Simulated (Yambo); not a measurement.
Yambo run on K₂SiF₆ (space group Fm-3m, No. 225). The wavefunctions are LDA (Quantum ESPRESSO, PseudoDojo norm-conserving, 84 Ry, scalar-relativistic) ones on a 2×2×2 mesh (32 occupied bands); a = b = c = 5.644 Å, α = β = γ = 60.00°.

Yambo input:

```
rim_cut
gw0
dyson
el_el_corr
HF_and_locXC
ppa
em1d
RandQpts= 1000000
RandGvec= 1 Ry
EXXRLvcs= 40 Ry
VXCRLvcs= 336 Ry
Chimod= "HARTREE"
% BndsRnXp
 1 | 191 |
%
NGsBlkXp= 7 Ry
% LongDrXp
 1.0 | 1.0 | 1.0 |
%
PPAPntXp= 27.2114 eV
% GbndRnge
 1 | 191 |
%
GTermKind= "BG"
DysSolver= "n"
ExtendOut
% QPkrange
 1 | 1 | 32 | 33 |
%
```

k points by index: 1 = Γ.

Table of the .qp output:

```
#    K-point    Band    Eo [eV]    E [eV]    E-Eo [eV]    Vxc [eV]    Vnlxc [eV]    Sc|Eo [eV]    Sc|E [eV]    dSc/dw|Eo [eV]    Re(Z)    Im(Z)
#
    1    32    0.000000    -2.699749    -2.699749    -22.97929    -30.81027    4.592931    5.131228    -5.425407    0.833763    -0.886560E-3
    1    33    7.440990    9.321695    1.880706    -10.53769    -5.548528    -2.904251    -3.108452    -2.954438    0.902060    -0.523788E-3
```
(The two width columns are left out.) Convergence of these settings isn't established.

Geometry of the Materials Project entry, not relaxed at this level.
